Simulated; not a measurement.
Input:

Input:
```yaml
crystal:
  lattice:
    - [-1.5683511523, 1.5683511523, 4.9231537057]
    - [1.5683511523, -1.5683511523, 4.9231537057]
    - [1.5683511523, 1.5683511523, -4.9231537057]
  atoms:
    - { symbol: Mg, position: [0.6439124323, 0.6439124323, 0.0] }
    - { symbol: Mg, position: [0.3560875677, 0.3560875677, 0.0] }
    - { symbol: Rh, position: [0.0, 0.0, 0.0] }
kpoints:
  mp_grid: { grid: [18, 18, 18] }
basis: { xc_grid: 2 }
hamiltonian:
  xc: lda
  pseudopotentials: { kind: paw }
scf:
  occupations: { method: gaussian, width: 0.1 }
relax:
  f_tol: 0.002
  max_steps: 60
  cell: { stress_tol: 0.015 }
output: { eigenvalues: true }
```

Output (shortened):

```
basis.fft_grid_basis auto: the FFT boxes are laid along the combinations [[1, 0, 1], [0, 1, 1], [0, 0, 1]] of the cell's own vectors, 3.137, 3.137 and 5.400 Å …
Pseudopotential: Mg, paw, valence charge 10
Pseudopotential: Rh, paw, valence charge 17
Functional definition: SPW92
Crystal: 3 atoms, lattice volume = 48.438 Å³
Basis set: ecut = 420 eV, 925 PW (Γ), FFT grids on a1+a3, a2+a3, a3, exchange–correlation on 48×48×80 points (8 copies of the dense FFT grid, shifted against one another)
Bands: 23, of which v1, the nominal top of the filled ones, is band 19 counted from 1 (18 counted from 0)
Symmetry: 16 space group operations
Space group: I4/mmm (ITA 139), of the structure as read, at distance tolerance 3.6e-5 Å
k-points: 480 of 5832
SCF iter   1: F=—  HF=-10083.059452 eV  |F-HF|=—  |Δ(HF+E_count)|=         —  Δρ=8.41e-3  dr2=1.75e-2  ethr=1.77e-3  ⟨swp⟩=5.0  Hψ=43289  notcnv=0
preconditioner: auto → Kerker (q_TF=auto, 2.609 Å⁻¹)
SCF iter   2: F=—  HF=-10083.050797 eV  |F-HF|=—  |Δ(HF+E_count)|=   8.65e-3  Δρ=3.74e-3  dr2=5.17e-3  ethr=4.72e-5  ⟨swp⟩=2.0  Hψ=23400  notcnv=0
SCF iter   3: F=—  HF=-10083.049145 eV  |F-HF|=—  |Δ(HF+E_count)|=   1.65e-3  Δρ=1.03e-3  dr2=1.12e-3  ethr=1.40e-5  ⟨swp⟩=2.1  Hψ=15044  notcnv=0
SCF iter   4: F=—  HF=-10083.048897 eV  |F-HF|=—  |Δ(HF+E_count)|=   2.48e-4  Δρ=2.62e-4  dr2=5.18e-5  ethr=3.04e-6  ⟨swp⟩=1.6  Hψ=11335  notcnv=0
SCF iter   5: F=—  HF=-10083.048882 eV  |F-HF|=—  |Δ(HF+E_count)|=   1.51e-5  Δρ=8.06e-5  dr2=5.62e-6  ethr=1.40e-7  ⟨swp⟩=2.5  Hψ=16837  notcnv=0
SCF iter   6: F=—  HF=-10083.048881 eV  |F-HF|=—  |Δ(HF+E_count)|=   9.77e-7  Δρ=1.71e-5  dr2=2.17e-7  ethr=1.52e-8  ⟨swp⟩=1.6  Hψ=11354  notcnv=0
SCF iter   7: F=-10083.048881 eV  HF=-10083.048881 eV  |F-HF|=4.20e-9  |Δ(HF+E_count)|=   3.84e-8  Δρ=4.55e-6  dr2=9.10e-9  ethr=2.70e-10  ⟨swp⟩=5.5  Hψ=39149  notcnv=0
SCF 1 converged in 7 iterations: F = -10083.048881 eV  dr2 = 9.10e-9
relax step   1: F+E_penalty+E_count = -10083.04888071 eV  Δ(F+E_penalty+E_count) = +0.000e0 eV  max|allowed force component| = 2.588e-3 eV/Å  Δτ_max = 0.0000 Å  P = -0.010 GPa  Ω = 48.438 Å³  (7 SCF iters, dr2 threshold 1.00e-7 eV, accepted)
Crystal: 3 atoms, lattice volume = 48.432 Å³
iter 1 solved again at ethr=9.98e-9 eV; its pass at ethr=3.10e-3 eV (dr2=3.69e-6 eV) is discarded
SCF iter   1: F=—  HF=-10083.048895 eV  |F-HF|=—  |Δ(HF+E_count)|=         —  Δρ=7.40e-5  dr2=1.65e-6  ethr=9.98e-9  ⟨swp⟩=2.7  Hψ=53821  notcnv=0
preconditioner: auto → Kerker (q_TF=auto, 2.609 Å⁻¹)
SCF iter   2: F=—  HF=-10083.048895 eV  |F-HF|=—  |Δ(HF+E_count)|=   1.58e-7  Δρ=3.65e-5  dr2=5.14e-7  ethr=4.45e-9  ⟨swp⟩=1.0  Hψ=11040  notcnv=0
SCF iter   3: F=—  HF=-10083.048895 eV  |F-HF|=—  |Δ(HF+E_count)|=   7.34e-8  Δρ=5.49e-6  dr2=3.81e-8  ethr=1.39e-9  ⟨swp⟩=1.1  Hψ=11090  notcnv=0
iter 4 did not close the SCF: its close was put off for the readings that it lacked (scf_convergence_deferred on its scf_iter line)
SCF iter   4: F=-10083.048895 eV  HF=-10083.048895 eV  |F-HF|=1.30e-9  |Δ(HF+E_count)|=   8.04e-9  Δρ=1.76e-6  dr2=1.92e-9  ethr=1.03e-10  ⟨swp⟩=1.4  Hψ=11348  notcnv=0
iter 5 did not close the SCF: its close was put off for the readings that it lacked (scf_convergence_deferred on its scf_iter line)
SCF iter   5: F=-10083.048895 eV  HF=-10083.048895 eV  |F-HF|=9.46e-11  |Δ(HF+E_count)|=  6.98e-10  Δρ=4.99e-7  dr2=1.43e-10  ethr=5.19e-12  ⟨swp⟩=2.9  Hψ=19573  notcnv=0
SCF iter   6: F=-10083.048895 eV  HF=-10083.048895 eV  |F-HF|=3.64e-12  |Δ(HF+E_count)|=  3.27e-11  Δρ=1.17e-7  dr2=4.08e-12  ethr=1.00e-12  ⟨swp⟩=1.9  Hψ=29600  notcnv=0
SCF 2 converged in 6 iterations: F = -10083.048895 eV  dr2 = 4.08e-12
relax step   2: F+E_penalty+E_count = -10083.04889464 eV  Δ(F+E_penalty+E_count) = -1.393e-5 eV  max|allowed force component| = 3.280e-3 eV/Å  Δτ_max = 0.0002 Å  P = +0.011 GPa  Ω = 48.432 Å³  energy of the carried Pulay correction = +9.706e-7 eV  (6 SCF …
Crystal: 3 atoms, lattice volume = 48.454 Å³
iter 1 solved again at ethr=6.87e-8 eV; its pass at ethr=3.10e-3 eV (dr2=2.54e-5 eV) is discarded
SCF iter   1: F=—  HF=-10083.048901 eV  |F-HF|=—  |Δ(HF+E_count)|=         —  Δρ=1.54e-4  dr2=2.55e-5  ethr=6.87e-8  ⟨swp⟩=2.0  Hψ=52575  notcnv=0
preconditioner: auto → Kerker (q_TF=auto, 2.608 Å⁻¹)
SCF iter   2: F=—  HF=-10083.048902 eV  |F-HF|=—  |Δ(HF+E_count)|=   1.21e-6  Δρ=7.41e-5  dr2=8.01e-6  ethr=6.87e-8  ⟨swp⟩=1.0  Hψ=11040  notcnv=0
SCF iter   3: F=—  HF=-10083.048898 eV  |F-HF|=—  |Δ(HF+E_count)|=   4.33e-6  Δρ=1.80e-5  dr2=6.98e-7  ethr=2.16e-8  ⟨swp⟩=1.1  Hψ=11098  notcnv=0
SCF iter   4: F=—  HF=-10083.048897 eV  |F-HF|=—  |Δ(HF+E_count)|=   1.10e-6  Δρ=5.45e-6  dr2=2.33e-8  ethr=1.89e-9  ⟨swp⟩=1.6  Hψ=11366  notcnv=0
iter 5 did not close the SCF: its close was put off for the readings that it lacked (scf_convergence_deferred on its scf_iter line)
SCF iter   5: F=-10083.048897 eV  HF=-10083.048897 eV  |F-HF|=8.40e-10  |Δ(HF+E_count)|=   7.97e-9  Δρ=1.51e-6  dr2=1.00e-9  ethr=6.29e-11  ⟨swp⟩=2.7  Hψ=17807  notcnv=0
SCF iter   6: F=-10083.048897 eV  HF=-10083.048897 eV  |F-HF|=2.55e-11  |Δ(HF+E_count)|=  3.17e-10  Δρ=3.66e-7  dr2=3.69e-11  ethr=2.71e-12  ⟨swp⟩=2.6  Hψ=41224  notcnv=0
SCF 3 converged in 6 iterations: F = -10083.048897 eV  dr2 = 3.69e-11
relax step   3: F+E_penalty+E_count = -10083.04889701 eV  Δ(F+E_penalty+E_count) = -2.367e-6 eV  max|allowed force component| = 1.015e-3 eV/Å  Δτ_max = 0.0008 Å  P = +0.000 GPa  Ω = 48.454 Å³  energy of the carried Pulay correction = -2.266e-6 eV  (6 SCF …
Crystal: 3 atoms, lattice volume = 48.454 Å³
iter 1 solved again at ethr=7.93e-8 eV; its pass at ethr=3.10e-3 eV (dr2=2.93e-5 eV) is discarded
SCF iter   1: F=—  HF=-10083.048901 eV  |F-HF|=—  |Δ(HF+E_count)|=         —  Δρ=1.96e-6  dr2=4.79e-10  ethr=7.93e-8  ⟨swp⟩=3.0  Hψ=70929  notcnv=0
preconditioner: auto → Kerker (q_TF=auto, 2.608 Å⁻¹)
SCF iter   2: F=—  HF=-10083.048900 eV  |F-HF|=—  |Δ(HF+E_count)|=   1.52e-6  Δρ=8.92e-7  dr2=6.00e-11  ethr=1.30e-12  ⟨swp⟩=3.0  Hψ=24751  notcnv=0
SCF iter   3: F=—  HF=-10083.048900 eV  |F-HF|=—  |Δ(HF+E_count)|=  9.09e-12  Δρ=4.52e-7  dr2=2.10e-11  ethr=1.00e-12  ⟨swp⟩=1.0  Hψ=11040  notcnv=0
iter 4 did not close the SCF: its close was put off for the readings that it lacked (scf_convergence_deferred on its scf_iter line)
SCF iter   4: F=-10083.048900 eV  HF=-10083.048900 eV  |F-HF|=3.64e-12  |Δ(HF+E_count)|=  3.64e-12  Δρ=4.84e-8  dr2=1.44e-12  ethr=1.00e-12  ⟨swp⟩=1.0  Hψ=11040  notcnv=0
iter 5 did not close the SCF: its close was put off for the readings that it lacked (scf_convergence_deferred on its scf_iter line)
SCF iter   5: F=-10083.048900 eV  HF=-10083.048900 eV  |F-HF|=0.00e0  |Δ(HF+E_count)|=    0.00e0  Δρ=1.36e-8  dr2=1.41e-13  ethr=1.00e-12  ⟨swp⟩=1.0  Hψ=11040  notcnv=0
iter 6 did not close the SCF: its close was put off for the readings that it lacked (scf_convergence_deferred on its scf_iter line)
SCF iter   6: F=-10083.048900 eV  HF=-10083.048900 eV  |F-HF|=0.00e0  |Δ(HF+E_count)|=    0.00e0  Δρ=4.15e-9  dr2=5.50e-15  ethr=1.00e-12  ⟨swp⟩=1.0  Hψ=11040  notcnv=0
iter 7 did not close the SCF: its close was put off for the readings that it lacked (scf_convergence_deferred on its scf_iter line)
SCF iter   7: F=-10083.048900 eV  HF=-10083.048900 eV  |F-HF|=0.00e0  |Δ(HF+E_count)|=  1.82e-12  Δρ=1.93e-9  dr2=1.30e-15  ethr=1.00e-12  ⟨swp⟩=1.0  Hψ=11040  notcnv=0
SCF iter   8: F=-10083.048900 eV  HF=-10083.048900 eV  |F-HF|=0.00e0  |Δ(HF+E_count)|=    0.00e0  Δρ=7.88e-10  dr2=3.13e-16  ethr=1.00e-12  ⟨swp⟩=2.0  Hψ=31674  notcnv=0
SCF 4 converged in 8 iterations: F = -10083.048900 eV  dr2 = 3.13e-16
relax step   4: F+E_penalty+E_count = -10083.04889984 eV  Δ(F+E_penalty+E_count) = -2.830e-6 eV  max|allowed force component| = 1.014e-3 eV/Å  Δτ_max = 0.0000 Å  P = +0.000 GPa  Ω = 48.454 Å³  stress off target by 1.96e-3 GPa  SCF on the basis re-selected at …
basis re-selected at this cell: Δ(F+E_penalty+E_count) = -2.830e-6 eV, ΔP = +0.000 GPa vs the last step
the relaxation is at rest under the 16 symmetry operations that the run kept from its start: a minimum is not shown …
SCF converged after 8 iterations
Stability not checked: this state was not tested for a lower state beside it, because too few of the mixer's solves of this state at the end of the SCF gave a …
Free energy (F): -10083.048900 eV
Harris-Foulkes:  -10083.048900 eV  (|F-HF|=0.00e0)
Internal energy: -10083.044993 eV  (E = F + TS)
E sigma→0 (E₀):  -10083.046947 eV
Entropy (-TS):   -0.003906 eV (-1.302 meV/atom)
Fermi energy:    11.260337 eV
--- Per-component energies (eV) ---
  E_band       = -839.579943
  E_kinetic    = 731.068817
  E_local      = -5190.779611  (includes V_loc(G=0)·N_el)
  E_nonlocal   = 555.628341
  E_hartree    = 1875.614198
  E_xc         = -279.857313
  E_vxc        = -355.215111  (∫ρ·V_xc dr)
  E_paw        = -4006.776374  (= ΣΔE_a)
  E_vpaw       = -331.511557  (= ΣTr[D̂ρ^β])
  E_aug_tail   = 0.000782  (compensation charges beyond the density's cutoff)
  E_ewald      = -3768.867274
  E_core_change = 0.923441  (= ΣΔE_core)
  E_smearing   = -0.003906  (= −TS)
  E_closure    = 0.000000  (closes the sum)
  Σ components = -10083.048900   (vs F -10083.048900, Δ=0.00e0)
  [band-id]    e_kinetic+e_local+e_nonlocal+2·e_hartree+e_vxc+e_vpaw+e_augmentation_tail = -839.579944   (vs E_band -839.579943, Δ=-5.18e-7)
--- Forces (eV/Å), atoms counted from 1 ---
  atom   1  Mg     0.00000000     0.00000000    -0.00101436
  atom   2  Mg     0.00000000     0.00000000     0.00101436
  atom   3  Rh     0.00000000     0.00000000     0.00000000
  max |Σ_I F_I| component: 1.73e-17 eV/Å
--- Stress (GPa, compression-positive) ---
       -0.000518       0.000000       0.000000
        0.000000      -0.000518       0.000000
        0.000000       0.000000       0.001964
  P = ⅓ Tr σ = 0.0003 GPa (0.003 kbar)
--- Band table (eV; the first three rows and the last of 480) ---
  k-point 0: bands = ["-66.2096", "-62.9497", "-62.9433", "-34.1839", "-34.1839", "-34.1834", "-30.4234", "-30.3639", "-30.3637", "-30.3637", "-30.3518", "-30.3518", "3.8693", "7.5315", "8.1665", "10.0360", "10.0360", "10.5017", "10.6045", "12.7178", …
  k-point 1: bands = ["-66.2093", "-62.9495", "-62.9433", "-34.1861", "-34.1861", "-34.1830", "-30.4227", "-30.3660", "-30.3644", "-30.3619", "-30.3533", "-30.3522", "3.9733", "7.6083", "8.2137", "9.7345", "9.9761", "10.5288", "10.8926", "12.7391", "18.0814", …
  k-point 2: bands = ["-66.2084", "-62.9492", "-62.9432", "-34.1927", "-34.1925", "-34.1820", "-30.4206", "-30.3684", "-30.3664", "-30.3603", "-30.3573", "-30.3536", "4.2813", "7.8305", "8.3556", "9.3673", "9.8072", "10.3086", "11.5210", "12.8091", "17.2369", …
  k-point 479: bands = ["-66.2096", "-62.9475", "-62.9455", "-34.1839", "-34.1839", "-34.1832", "-30.3986", "-30.3893", "-30.3634", "-30.3634", "-30.3520", "-30.3520", "5.1968", "5.6934", "8.1381", "9.0426", "10.0840", "10.0840", "10.6068", "17.2637", …
--- Relaxed structure (3 steps of the walk, 3 accepted, 1 SCFs on fresh bases) ---
  F+E_penalty+E_count = -10083.04889984 eV   max|allowed force component| = 1.014e-3 eV/Å   (the final SCF, on the basis selected at the relaxed cell)
  cell:  # Å, volume = 48.4535 Å³
    - [-1.5675059003260996, 1.5675059003260996, 4.930001856783378]
    - [1.5675059003260996, -1.5675059003260996, 4.930001856783378]
    - [1.5675059003260996, 1.5675059003260996, -4.930001856783378]
  atoms:
    - { symbol: Mg, position: [0.6438493416954392, 0.6438493416954392, 0.0] }
    - { symbol: Mg, position: [0.3561506583045609, 0.3561506583045609, 0.0] }
    - { symbol: Rh, position: [0.0, 0.0, 0.0] }
```

Cost: about 2.1 core-minutes (a rough figure) on shared cores.

The first step of the workflow began from a Materials Project structure, measured or hypothetical; the Crystallography Open Database copy checked does not list it. Whether it is the stable phase at ambient conditions was not checked. The cell was relaxed with LDA under the symmetry of its start; whether a distortion lowers the energy is not shown. No spin polarisation was allowed. Scalar-relativistic: spin–orbit coupling is off unless named, which matters more the heavier the elements.

Potentials: the later of the program's two PAW sets.

The program is a plane-wave DFT code.
